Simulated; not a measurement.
Ge in space group I-43m (No. 217; Ge on 2a, Ge on 8c, Ge on 12d, Ge on 24g) at seven volumes, DFT-PBE with PAW potentials, atoms relaxed at each in a fixed cubic cell. One row is withheld.

| V (Å³/atom) | P (GPa) | gap on the k-mesh (eV) |
|---|---|---|
| 23.778 | ? | ? |
| 24.562 | 3.86 | 1.16 |
| 25.346 | 1.76 | 1.02 |
| 26.130 | 0.00 | 0.88 |
| 26.914 | -1.47 | 0.75 |
| 27.697 | -2.70 | 0.62 |
| 28.481 | -3.73 | 0.51 |

Question: Fit the shown pressures and predict the withheld one.

Answer: P = (3/2)B₀(x^(7/2) − x^(5/2))[1 + (3/4)(B′ − 4)(x − 1)] with x = (V₀/V)^(2/3). Least squares on the six rows gives V₀ = 26.131 Å³/atom, B₀ = 53.5 GPa, B′ = 4.93. At V = 23.778, x = 1.0649 and P = 6.37 GPa. The run itself gave 6.35 GPa.

Question: Do the same for the gap.

Answer: A parabola in y = ln(V/V₀) gives E_g = 0.88 + (-4.5)y + (2)y² eV; at y = -0.0944 that is 1.31 eV. The run gave 1.24 eV, so one smooth curve does not hold; the edges may move to other bands or points.

The start of the workflow was typed in or built on a structure type; neither database checked (COD, Materials Project) lists it. It is not the phase usual at ambient conditions (space group No. 227). The PBE relaxation kept the symmetry of its start; its stability against distortions is not shown here. Scalar-relativistic: spin–orbit coupling is off unless named, which matters more the heavier the elements.

Potentials: the later of the program's two PAW sets.
